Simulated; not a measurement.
A starting guess for NiIrN₂:

```xyz
4
Lattice="1.4268 0.8238 6.0005 -1.4268 0.8238 6.0005 0.0000 -1.6475 6.0005" Properties=species:S:1:pos:R:3 pbc="T T T"
Ir     0.0000     0.0000     9.0008
Ni     0.0000     0.0000     0.0000
N      0.0000     0.0000    15.9810
N      0.0000     0.0000     2.0205
```

Spin-polarised; directions of the starting spins, atom by atom: ↑ ↑ 0 0.

Problem. What pressure and largest force component does PBE (plane waves, PAW) find here?

Solution. 40.7 GPa and 5.51 eV/Å.

Problem. Cell and atoms are relaxed under the start's symmetry. What changes?

Solution. The volume grows by 9.0 % and the energy changes by -394 meV/atom; space group R-3m. Structure at the end of this first relaxation, on a coarse k-mesh:
```xyz
4
Lattice="1.5201 0.8776 5.7632 -1.5201 0.8776 5.7632 0.0000 -1.7552 5.7632" Properties=species:S:1:pos:R:3 pbc="T T T"
Ir     0.0000     0.0000     8.6448
Ni     0.0000     0.0000     0.0000
N      0.0000     0.0000    15.4865
N      0.0000     0.0000     1.8031
```

The start of the workflow was typed in or built on a structure type; neither database checked (COD, Materials Project) lists it. Whether it is the stable phase at ambient conditions was not checked. The PBE relaxation kept the symmetry of its start; its stability against distortions is not shown here. The workflow began spin-polarised and lost its moments. Its formation energy is positive at this level, so the cell may be metastable or incomplete. Scalar-relativistic: spin–orbit coupling is off unless named, which matters more the heavier the elements.

Potentials: the earlier of the program's two PAW sets.
